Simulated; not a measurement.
BN (P6_3/mmc) was relaxed and computed twice (plane waves, PAW), once with LDA and once with PBE+D3(BJ).

```
                                                                            run 1                                                      run 2
--------------------  -----------------------------------------------------------  ---------------------------------------------------------
cell                  a = b = 2.4874 Å, c = 6.5360 Å, α = β = 90.00°, γ = 120.00°  a = b = 2.505 Å, c = 6.665 Å, α = β = 90.00°, γ = 120.00°
gap (eV)                                                                     3.44                                                       3.63
ΔH_f (eV/atom)                                                              -1.46                                                      -1.24
B₀ by P(V) fit (GPa)                                                         26.7                                                       27.0
```

Which run used which functional?

Run 1 is LDA, run 2 is PBE+D3(BJ).

Not the usual ambient phase: BN, P6_3/mmc (B on 2b, N on 2d). Weakly bound layers, chains or molecules computed without a dispersion correction, so cells and soft constants are ill determined: BN, P6_3/mmc (B on 2b, N on 2d) with LDA. All cells were relaxed under the symmetry of their starts (and spin orders); stability against distortions was not tested throughout.

Potentials: the earlier of the program's two PAW sets. The files were generated under PBE; for other functionals the program regenerates the frozen cores, and for LDA and PBEsol the local potential too.

The program is a plane-wave DFT code.

Formation energies count from the lowest solids of the elements computed at the same level, not from gases.
